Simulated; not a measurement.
## Relaxing TlI in the wurtzite type

First guess:

```xyz
4
Lattice="4.5559 0.0000 0.0000 -2.2779 3.9455 0.0000 0.0000 0.0000 7.4260" Properties=species:S:1:pos:R:3 pbc="T T T"
Tl    0.0000    2.6303    0.0000
Tl    2.2779    1.3152    3.7130
I     0.0000    2.6303    2.7922
I     2.2779    1.3152    6.5052
```

Computed with DFT, PBE, PAW with the program's default frozen-core files, scalar-relativistic.

Cell and atoms relax within the symmetry of the start on a 9×9×5 k mesh with 0.05 eV Fermi–Dirac smearing.

The start is built from a prototype, known or not as a phase of this compound; the cutoff is 420 eV.

No spin–orbit coupling, which matters for the heavy atoms here.

Problem. What is the pressure of the first guess?

Solution. 24.0 GPa.

Problem. What does it relax to?

Solution. a = 6.028 Å, b = 6.028 Å, c = 7.097 Å, α = 90.00°, β = 90.00°, γ = 120.00° (conventional cell), 55.83 Å³ per atom:
Space group P6_3/mmc (No. 194). a = 6.028 Å, b = 6.028 Å, c = 7.097 Å, α = 90.00°, β = 90.00°, γ = 120.00°
```tsv
atom	site	symmetry	x	y	z
Tl	2d	-6m2	0.3333	0.6667	0.7500
I	2c	-6m2	0.3333	0.6667	0.2500
```

Problem. How much energy does the relaxation release?

Solution. 1263 meV/atom.

Cost: the run behind this (4 atoms in its input) took 5.5 min of wall time on one thread (processor not recorded). The program was a development build.
